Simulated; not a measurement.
TiO₂:
```cif
data_O8Ti4
_chemical_formula_sum 'Ti4 O8'
_space_group_name_H-M_alt 'Pnma'
_space_group_IT_number 62
_space_group_name_Hall '-P 2ac 2n'
_cell_length_a 5.84074
_cell_length_b 3.71964
_cell_length_c 9.04329
_cell_angle_alpha 90.000
_cell_angle_beta 90.000
_cell_angle_gamma 90.000
loop_
_atom_site_label
_atom_site_type_symbol
_atom_site_symmetry_multiplicity
_atom_site_Wyckoff_symbol
_atom_site_fract_x
_atom_site_fract_y
_atom_site_fract_z
_atom_site_occupancy
Ti1 Ti 4 c 0.00780 0.25000 0.63559 1
O1 O 4 c 0.03606 0.25000 0.41699 1
O2 O 4 c 0.22265 0.75000 0.22466 1
```

Relaxed with r²SCAN.

**Question.** Which orbitals make up the states near the band edges in DFT-r²SCAN with PAW potentials?

**Answer.** Top 1 eV of the valence band: O 2p 93 %. Bottom 1 eV of the conduction band: Ti 3d 90 %, O 2p 7 %. Projections are on Löwdin-orthogonalised atomic valence shells; empty p or d shells of many metals are not among them.

**Question.** Tabulate the density of states.

**Answer.** States/eV per cell of 12 atoms, in 0.25 eV bins, energy from the valence-band maximum.

| E (eV) | total | O 2p | Ti 3d | Ti 4s |
|---|---|---|---|---|
| -4.46 | 0.00 | 0.00 | 0.00 | 0.00 |
| -4.21 | 7.06 | 5.05 | 1.50 | 0.30 |
| -3.96 | 5.40 | 3.89 | 1.17 | 0.18 |
| -3.71 | 6.11 | 4.48 | 1.33 | 0.10 |
| -3.46 | 15.17 | 10.33 | 4.34 | 0.18 |
| -3.21 | 23.53 | 16.18 | 6.25 | 0.49 |
| -2.96 | 9.09 | 6.63 | 2.15 | 0.11 |
| -2.71 | 11.67 | 8.67 | 2.65 | 0.16 |
| -2.46 | 9.10 | 7.13 | 1.65 | 0.10 |
| -2.21 | 9.99 | 7.99 | 1.69 | 0.08 |
| -1.96 | 11.92 | 9.73 | 1.88 | 0.05 |
| -1.71 | 10.94 | 9.00 | 1.69 | 0.04 |
| -1.46 | 12.29 | 10.43 | 1.56 | 0.06 |
| -1.21 | 11.24 | 9.71 | 1.27 | 0.06 |
| -0.96 | 8.53 | 7.55 | 0.76 | 0.05 |
| -0.71 | 12.20 | 11.18 | 0.74 | 0.05 |
| -0.46 | 13.63 | 12.73 | 0.64 | 0.04 |
| -0.21 | 12.99 | 12.42 | 0.38 | 0.02 |
| 0.04 | 1.15 | 1.12 | 0.02 | 0.00 |
| 0.29 | 0.00 | 0.00 | 0.00 | 0.00 |
| 0.54 | 0.00 | 0.00 | 0.00 | 0.00 |
| 0.79 | 0.00 | 0.00 | 0.00 | 0.00 |
| 1.04 | 0.00 | 0.00 | 0.00 | 0.00 |
| 1.29 | 0.00 | 0.00 | 0.00 | 0.00 |
| 1.54 | 0.00 | 0.00 | 0.00 | 0.00 |
| 1.79 | 0.00 | 0.00 | 0.00 | 0.00 |
| 2.04 | 0.00 | 0.00 | 0.00 | 0.00 |
| 2.29 | 0.00 | 0.00 | 0.00 | 0.00 |
| 2.54 | 0.00 | 0.00 | 0.00 | 0.00 |
| 2.79 | 0.00 | 0.00 | 0.00 | 0.00 |
| 3.04 | 0.00 | 0.00 | 0.00 | 0.00 |
| 3.29 | 0.00 | 0.00 | 0.00 | 0.00 |
| 3.54 | 0.93 | 0.03 | 0.90 | 0.00 |
| 3.79 | 6.32 | 0.25 | 5.96 | 0.02 |
| 4.04 | 11.91 | 0.73 | 10.88 | 0.06 |
| 4.29 | 12.72 | 1.15 | 11.16 | 0.05 |
| 4.54 | 5.90 | 0.68 | 4.92 | 0.01 |
| 4.79 | 7.69 | 0.98 | 6.09 | 0.03 |
| 5.04 | 15.48 | 2.13 | 12.00 | 0.09 |
| 5.29 | 12.03 | 2.00 | 9.13 | 0.04 |
| 5.54 | 10.46 | 2.06 | 7.79 | 0.02 |
| 5.79 | 11.96 | 2.61 | 8.55 | 0.02 |
| 6.04 | 7.60 | 1.69 | 5.23 | 0.10 |
| 6.29 | 10.72 | 2.46 | 7.04 | 0.32 |
| 6.54 | 9.75 | 2.28 | 6.17 | 0.43 |
| 6.79 | 4.63 | 1.06 | 2.81 | 0.30 |
| 7.04 | 2.86 | 0.62 | 1.53 | 0.34 |
| 7.29 | 6.09 | 1.46 | 3.55 | 0.41 |
| 7.54 | 9.01 | 2.27 | 5.13 | 0.60 |
| 7.79 | 8.01 | 2.06 | 4.25 | 0.73 |
| 8.04 | 9.58 | 2.70 | 5.08 | 0.73 |
| 8.29 | 3.66 | 0.73 | 1.28 | 0.60 |

The first step of the workflow began from a Materials Project structure, measured or hypothetical; the Crystallography Open Database files this formula in space group No. 62, but the cells were not matched. It is not the phase usual at ambient conditions (space group No. 61, 136, 141). The cell was relaxed with r²SCAN under the symmetry of its start; whether a distortion lowers the energy is not shown. The run is not spin-polarised.

Potentials: the later of the program's two PAW sets.
